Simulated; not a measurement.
**How far is this BaNaH from the hull?**

Level of theory: DFT PBE, scalar-relativistic, plane waves, PAW. All cells share a 420 eV cutoff and Γ-centred k meshes spaced at most about 0.3 Å⁻¹ (about 0.25 or finer for metals, 2π included). No spin polarisation.

Energies over the elements count from the elements' standard structures at the same level (H₂ as a molecule), with no fitted energy shifts.

All energies are static (0 K, no zero-point motion). With hydrogen, zero-point motion can shift formation energies by some tens of meV/atom.

The competitors are the elements and 5 reference phases of this chemical system (from databases or known types: Ba3Na, BaH2, BaNa, BaNa2, NaH), relaxed at the same level; other known phases may be missing.

The candidate was reached from: HfSeS type (P3m1), changed on relaxing.

```cif
data_structure
_symmetry_space_group_name_H-M 'P-6m2'
_symmetry_Int_Tables_number 187
_cell_length_a 4.4182
_cell_length_b 4.4182
_cell_length_c 6.4145
_cell_angle_alpha 90.000
_cell_angle_beta 90.000
_cell_angle_gamma 120.000
_cell_volume 108.44
loop_
_atom_site_label
_atom_site_type_symbol
_atom_site_symmetry_multiplicity
_atom_site_Wyckoff_symbol
_atom_site_fract_x
_atom_site_fract_y
_atom_site_fract_z
_atom_site_occupancy
Na1 Na 1 f 0.66667 0.33333 0.50000 1
Ba1 Ba 1 a 0.00000 0.00000 0.00000 1
H1 H 1 c 0.33333 0.66667 0.00000 1
```

Problem. Where does it stand against these competitors?

Solution. Not stable. Its formation energy is -0.112 eV/atom. The lowest competing mixture at this composition is this:

```csv
phase,space group,source,share of atoms,ΔE_f (eV/atom)
BaH2,Pnma (No. 62),Materials Project,0.5000,-0.511
BaNa2,P6_3/mmc (No. 194),COD,0.5000,-0.023
```

The mixture lies at -0.267 eV/atom, and the candidate lies 155 meV/atom above it. The candidate matches no cell in the subsets of the Crystallography Open Database and the Materials Project at hand. It is metastable at best. Whether it is a true minimum wasn't tested by phonons.
